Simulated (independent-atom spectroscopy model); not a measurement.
# X-ray reflectivity of CaF₂ / GaAs

Simulated: specular X-ray reflectivity by Parratt recursion with Névot-Croce roughness and Henke factors; no beam divergence or background; θ is the grazing angle of incidence, not 2θ. Photon energy 8047.8 eV; layers from the top.

```
layer  density (g/cm³)  thickness (nm)  roughness of its top (nm)
 CaF₂              2.8            2.03                       0.66
 GaAs             5.32       substrate                       0.68
```

| θ (°) | log₁₀ R |
| --- | --- |
| 0.1 | -0.01 |
| 0.15 | -0.02 |
| 0.2 | -0.03 |
| 0.25 | -0.04 |
| 0.3 | -0.11 |
| 0.35 | -0.96 |
| 0.4 | -1.44 |
| 0.45 | -1.80 |
| 0.5 | -2.11 |
| 0.55 | -2.39 |
| 0.6 | -2.65 |
| 0.65 | -2.91 |
| 0.7 | -3.16 |
| 0.75 | -3.41 |
| 0.8 | -3.67 |
| 0.85 | -3.93 |
| 0.9 | -4.21 |
| 0.95 | -4.49 |
| 1 | -4.77 |
| 1.05 | -5.03 |
| 1.1 | -5.21 |
| 1.15 | -5.29 |
| 1.2 | -5.29 |
| 1.25 | -5.26 |
| 1.3 | -5.24 |
| 1.35 | -5.22 |
| 1.4 | -5.23 |
| 1.45 | -5.24 |
| 1.5 | -5.27 |
| 1.55 | -5.31 |
| 1.6 | -5.36 |
| 1.65 | -5.42 |
| 1.7 | -5.48 |
| 1.75 | -5.56 |
| 1.8 | -5.64 |
| 1.85 | -5.72 |
| 1.9 | -5.81 |
| 1.95 | -5.91 |
| 2 | -6.02 |
| 2.05 | -6.12 |
| 2.1 | -6.24 |
| 2.15 | -6.36 |
| 2.2 | -6.48 |
| 2.25 | -6.61 |
| 2.3 | -6.75 |
| 2.35 | -6.89 |
| 2.4 | -7.04 |
| 2.45 | -7.19 |
| 2.5 | -7.35 |
| 2.55 | -7.51 |
| 2.6 | -7.68 |
| 2.65 | -7.86 |
| 2.7 | -8.04 |
| 2.75 | -8.23 |
| 2.8 | -8.43 |
| 2.85 | -8.64 |
| 2.9 | -8.85 |

The reflectivity stays below one half from 0.35° on. Away from its ends the grid shows 1 minimum deeper than 0.02 in log₁₀ R, and log₁₀ R is -8.8 at 2.9°.
